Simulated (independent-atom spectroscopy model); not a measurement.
## X-ray reflectivity of CuO / Zr / LiNbO₃ / MgO

Simulated: specular X-ray reflectivity by Parratt recursion with Névot-Croce roughness and Henke factors; no beam divergence or background; θ is the grazing angle of incidence, not 2θ. Photon energy 8047.8 eV; layers from the top.

```
 layer  density (g/cm³)  thickness (nm)  roughness of its top (nm)
   CuO              6.3            3.29                       0.83
    Zr             5.57            5.95                       0.63
LiNbO₃             4.57            1.71                       0.31
   MgO             3.58       substrate                       0.57
```

(θ (°), log₁₀ R): (0.100, -0.01), (0.150, -0.01), (0.200, -0.02), (0.250, -0.04), (0.300, -0.26), (0.350, -0.55), (0.400, -0.91), (0.450, -1.33), (0.500, -1.76), (0.550, -2.08), (0.600, -2.20), (0.650, -2.25), (0.700, -2.35), (0.750, -2.50), (0.800, -2.71), (0.850, -2.97), (0.900, -3.26), (0.950, -3.51), (1.000, -3.70), (1.050, -3.82), (1.100, -3.93), (1.150, -4.06), (1.200, -4.23), (1.250, -4.41), (1.300, -4.60), (1.350, -4.80), (1.400, -5.03), (1.450, -5.29), (1.500, -5.51), (1.550, -5.54), (1.600, -5.42), (1.650, -5.31), (1.700, -5.28), (1.750, -5.34), (1.800, -5.48), (1.850, -5.75), (1.900, -6.19), (1.950, -7.11), (2.000, -7.45), (2.050, -6.55), (2.100, -6.25), (2.150, -6.15), (2.200, -6.16), (2.250, -6.25), (2.300, -6.41), (2.350, -6.60), (2.400, -6.79), (2.450, -6.91), (2.500, -6.95), (2.550, -6.96)

The reflectivity stays below one half from 0.35° on. Away from its ends the grid shows 2 minima deeper than 0.02 in log₁₀ R, and log₁₀ R is -7.0 at 2.55°.
